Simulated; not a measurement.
# From formation energies to a reaction energy: Sn3TeO2

All numbers below come from DFT PBE, scalar-relativistic, plane waves, PAW. All cells share a 420 eV cutoff and Γ-centred k meshes spaced at most about 0.3 Å⁻¹ (about 0.25 or finer for metals, 2π included). No spin polarisation.

Energies over the elements count from the elements' standard structures at the same level (O₂ as a molecule), with no fitted energy shifts. The references include grey tin.

All energies are static (0 K, no zero-point motion). No dispersion correction is applied, so the spacing and binding between layers, chains or molecules are poorly described (SnO P4/nmm). These runs have no spin–orbit coupling, which can matter for Te. The reference form of Te is held partly by dispersion forces, which this level lacks.

A trial structure of Sn3TeO2 (reached from: YSi2Ru3 type (P6/mmm); relaxed: space group P6/mmm (No. 191), a = 6.635 Å, c = 3.356 Å) has a formation energy of -0.425 eV/atom. At its composition the lowest mixture among the elements and 13 reference phases computed alike (others may be missing) consists of these:

```csv
phase,source,ΔE_f (eV/atom)
SnO (P4/nmm),COD,-1.261
SnTe (Fm-3m),Materials Project,-0.288
```

Problem. Write the balanced decomposition and find its energy per atom, per formula unit and per mole of formula units.

Solution. Balancing Sn, Te and O gives Sn3TeO2 → 2 SnO + SnTe. The left side holds 6 atoms, and the products take 4/6 (SnO) and 2/6 (SnTe) of them. The mixture therefore lies at 4/6 × (-1.261) + 2/6 × (-0.288) = -0.937 eV/atom. The reaction energy is -0.937 − (-0.425) = -0.512 eV/atom. Times 6 atoms that is -3.072 eV per Sn3TeO2, and times 96.485 it is -296 kJ per mole of Sn3TeO2. Decomposition is downhill, so the trial structure is unstable against this mixture.
